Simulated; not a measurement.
# How far is this TaSi2 from the hull?

Method: DFT PBE, scalar-relativistic, plane waves, PAW. All cells share a 420 eV cutoff and Γ-centred k meshes spaced at most about 0.3 Å⁻¹ (about 0.25 or finer for metals, 2π included). No spin polarisation.

The zero of energy is the elements' standard structures at the same level; no fitted shifts are applied.

These are static total energies at zero pressure. These runs have no spin–orbit coupling, which can matter for Ta.

The competitors are the elements and 4 reference phases of this chemical system (from databases or known types: Ta2Si, Ta3Si, Ta5Si3, TaSi2), relaxed at the same level; other known phases may be missing.

The candidate was reached from: MnI2 type (P-3m1).

```yaml
crystal:
  lattice:
    - [2.95143, 0.00000, 0.00000]
    - [-1.47571, 2.55601, 0.00000]
    - [0.00000, 0.00000, 6.16799]
  atoms:
    - { symbol: Ta, position: [0.00000, 0.00000, 0.00000] }
    - { symbol: Si, position: [0.33333, 0.66667, 0.34053] }
    - { symbol: Si, position: [0.66667, 0.33333, 0.65947] }
```

Task: Where does it stand against these competitors?

Result: Not the lowest form: another structure of the same formula lies lower. Its formation energy is -0.020 eV/atom. The lowest competing phase at this composition is this:

| phase | space group | source | share of atoms | ΔE_f (eV/atom) |
| --- | --- | --- | --- | --- |
| TaSi2 | P6_422 (No. 181) | COD | 1.0000 | -0.479 |

The candidate lies 0.46 eV/atom above this phase. The candidate matches no cell in the subsets of the Crystallography Open Database and the Materials Project at hand. The margin is far too high for a likely synthesis. 
